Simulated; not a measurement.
With PBE (plane waves, PAW), MgAl₃N₃O in the monoclinic phase (Pm; Pearson symbol mP8) relaxes to a = 5.086 Å, b = 3.172 Å, c = 5.531 Å, β = 90.1°. Mg has 4 nearest neighbours from 1.98 Å (tetrahedral); Al on 1b has 4 nearest neighbours from 1.80 Å (tetrahedral); O has 4 nearest neighbours from 1.96 Å (tetrahedral); N on 1b has 4 nearest neighbours from 1.80 Å (tetrahedral). Against the elements it lies at -1.50 eV/atom, with no fitted shifts.

It is gapped at this level: 1.77 eV (direct). The valence maximum lies at Γ and the conduction minimum at Γ. The electron mass is 0.28, 0.28, 0.29 mₑ (principal values). The hole mass is 0.36, 7.6, 22 mₑ (principal values).

An equation-of-state fit gives a bulk modulus of 157 GPa.

The start of the workflow was typed in or built on a structure type; neither database checked (COD, Materials Project) lists it. Whether it is the stable phase at ambient conditions was not checked. Symmetry was held in the PBE relaxation; whether a distortion lowers the energy is not shown. The references are the lowest solids computed at this level, not always the standard phases (solids in place of the gases).

Potentials: the earlier of the program's two PAW sets.
